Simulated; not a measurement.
Mo2N:
Space group I4₁/amd, origin choice 1 (No. 141); a = b = 4.2540 Å, c = 7.9286 Å, α = β = γ = 90.00°

```json
[
 {"atom": "Mo", "site": "8e", "symmetry": "2mm.", "x": "0.0000", "y": "0.0000", "z": "0.2365"},
 {"atom": "N", "site": "4b", "symmetry": "-4m2", "x": "0.0000", "y": "0.0000", "z": "0.5000"}
]
```
(The calculation used a cell of 6 atoms; values per cell refer to that cell.)

Relaxed at zero pressure with DFT-r²SCAN with PAW potentials.

Problem. The volume is lowered by 3 % and shape and atoms relax at that volume. What pressure results, and how do the axes share the change?

Solution. 10.3 GPa; a -0.9 %, b -0.9 %, c -1.3 %; the energy rises by 11 meV/atom.

Problem. Give the new structure.

Solution. 
Space group I4₁/amd, origin choice 1 (No. 141); a = b = 4.2172 Å, c = 7.8257 Å, α = β = γ = 90.00°

| atom | site | symmetry | x | y | z |
|---|---|---|---|---|---|
| Mo | 8e | 2mm. | 0.0000 | 0.0000 | 0.2352 |
| N | 4b | -4m2 | 0.0000 | 0.0000 | 0.5000 |

The phase is kept; no other phase was compared at this pressure.

Space group I4_1/amd (anti-anatase). The first step of the workflow began from a Materials Project structure, measured or hypothetical; the Crystallography Open Database files this formula in space group No. 141, but the cells were not matched. Whether it is the stable phase at ambient conditions was not checked. The r²SCAN relaxation kept the symmetry of its start; whether a distortion lowers the energy is not shown. No spin polarisation was allowed.

Potentials: the earlier of the program's two PAW sets.
